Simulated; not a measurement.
The relaxed structure here is a generated cell of CoSi2: the first start was made by placing the elements on the sites of a structure type, and the end was not matched to a known phase here, so it may be hypothetical. Known forms of CoSi2 include space group No. 225.

One stationary structure of CoSi₂. Space group P-31m (No. 162). All values below come from r2SCAN (plane waves to 500 eV, PAW, scalar-relativistic).

```cif
data_Co3Si6
_chemical_formula_sum 'Si6 Co3'
_space_group_name_H-M_alt 'P-31m'
_space_group_IT_number 162
_space_group_name_Hall '-P 3 2'
_cell_length_a 4.99985
_cell_length_b 4.99985
_cell_length_c 5.73977
_cell_angle_alpha 90.000
_cell_angle_beta 90.000
_cell_angle_gamma 120.000
loop_
_atom_site_label
_atom_site_type_symbol
_atom_site_symmetry_multiplicity
_atom_site_Wyckoff_symbol
_atom_site_fract_x
_atom_site_fract_y
_atom_site_fract_z
_atom_site_occupancy
Si1 Si 6 k 0.35385 0.35385 0.77596 1
Co1 Co 1 a 0.00000 0.00000 0.00000 1
Co2 Co 2 d 0.33333 0.66667 0.50000 1
```

For CoSi2, the volume per atom comes out as 13.81 Å³ and the density is 4.61 g/cm³. The band gap is zero (metallic). The density of states at the Fermi level is about 0.51 states/eV/atom (0.05 eV Fermi–Dirac broadening, 11×11×8 k-mesh) and the magnetic moment is net 0.04 μB/atom, ferromagnetic. The shortest distances comes out as Co–Si 2.19 Å; Si–Si 2.80 Å; Co–Co 2.89 Å and the k-mesh is 11×11×8.

Spin state reached: ferromagnetic (net 0.04 μB/atom), from parallel starting moments; other spin orders were not run from this start. r2SCAN tends to overstate moments in metals.

The run could not lose the symmetry of its start: the end is stationary, and may be a saddle point rather than a minimum.
